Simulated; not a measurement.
**AcSn₂ in the AlB2-type structure**

Computed with an electronic-structure code (plane waves, PAW, 600 eV cutoff): LDA, scalar-relativistic, no spin polarisation, 8×8×8 k-mesh, Gaussian smearing of 0.05 eV. The datasets are the program's generated set soft_2.

```cif
data_structure
_symmetry_space_group_name_H-M 'P 1'
_symmetry_Int_Tables_number 1
_cell_length_a 4.9841
_cell_length_b 4.9841
_cell_length_c 4.2573
_cell_angle_alpha 90.000
_cell_angle_beta 90.000
_cell_angle_gamma 120.000
_cell_volume 91.59
loop_
_atom_site_label
_atom_site_type_symbol
_atom_site_fract_x
_atom_site_fract_y
_atom_site_fract_z
_atom_site_occupancy
Ac1 Ac 0.00000 0.00000 0.00000 1
Sn1 Sn 0.33333 0.66667 0.50000 1
Sn2 Sn 0.66667 0.33333 0.50000 1
```

The structure was built from a prototype; whether the compound forms in it isn't claimed.

The cell above was scaled in volume, and shape and atoms were relaxed at each volume within its symmetry. Energies are counted from the cell above.

```
V (Å³/atom)  ΔE (meV/atom)  P (GPa)
      29.31            9.0      2.5
      29.92              ?        ?
      30.53            0.0      0.0
      31.14            2.0     -1.0
      31.75            7.5     -1.8
```

(1) Fill in the withheld row.

(2) What do the points give for the equilibrium volume, the bulk modulus and its pressure derivative (third-order Birch–Murnaghan)?

Answers:

(1) ΔE (meV/atom): 2.1, P (GPa): 1.2.

(2) V0 = 30.52 Å³/atom, B0 = 54 GPa, B0′ isn't fixed: the energies give 6.7, and a fit of the pressures differs by over 0.35.

B0·V0 = 53.9 GPa × 30.52 Å³ = 10.27 eV/atom sets the scale: near the minimum ΔE ≈ ½ B0 V0 x², with x = V/V0 − 1, and a pressure of 0.5 GPa squeezes the volume by about 1 %. At the ends of the curve: x = −4.0 % predicts 8.1 meV/atom and the run gives 9.0; x = +4.0 % predicts 8.3 meV/atom and the run gives 7.5. The curve is steeper than the parabola on the compressed side and flatter on the expanded side: the bulk modulus rises with pressure.

These numbers lack spin–orbit coupling. The run is a metal.

Wall time of the runs with 3 atoms in the input, where recorded: LDA fixed-volume relaxation (4 runs), 22 to 24 s each; LDA single point, 34 s. They ran on 4 threads (processor not recorded). This isn't a like-for-like benchmark. The program was a development build.
